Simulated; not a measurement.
The relaxed structure here is a generated cell of Ti3Al: the first start was made by a random draw of sites in a space group, and the end was not matched to a known phase here, so it may be hypothetical. Known forms of Ti3Al include space group No. 194.

A relaxed structure of Ti3Al. Space group I4₁/amd (No. 141). All values below come from r2SCAN (plane waves to 500 eV, PAW, scalar-relativistic).

```cif
data_Al4Ti12
_chemical_formula_sum 'Al4 Ti12'
_space_group_name_H-M_alt 'I41/amd :1'
_space_group_IT_number 141
_space_group_name_Hall 'I 4bw 2bw -1bw'
_cell_length_a 4.14073
_cell_length_b 4.14073
_cell_length_c 18.74915
_cell_angle_alpha 90.000
_cell_angle_beta 90.000
_cell_angle_gamma 90.000
loop_
_atom_site_label
_atom_site_type_symbol
_atom_site_symmetry_multiplicity
_atom_site_Wyckoff_symbol
_atom_site_fract_x
_atom_site_fract_y
_atom_site_fract_z
_atom_site_occupancy
Al1 Al 4 b 0.00000 0.00000 0.50000 1
Ti1 Ti 8 c 0.00000 0.25000 0.12500 1
Ti2 Ti 4 a 0.00000 0.00000 0.00000 1
```
(The calculation used a cell of 8 atoms; values per cell refer to that cell.)

* **Volume per atom**: 20.09 Å³
* **Density**: 3.52 g/cm³
* **Band gap**: zero (metallic)
* **Density of states at the Fermi level**: about 0.74 states/eV/atom (0.05 eV Fermi–Dirac broadening, 16×16×16 k-mesh)
* **Shortest distances**: Ti–Ti 2.07 Å; Al–Ti 2.93 Å
* **k-mesh**: 16×16×16

The run was not spin-polarised, so magnetic order was not tested.

The run could not lose the symmetry of its start, so the end can be a saddle point.

All atoms sit on sites fixed by symmetry, so only the cell could relax. The Ti–Ti contact of 2.07 Å is far shorter than in titanium metal. PAW can be less accurate at such short distances, which was not checked here, so the cell and the values that rest on it are no guide to real Ti3Al.
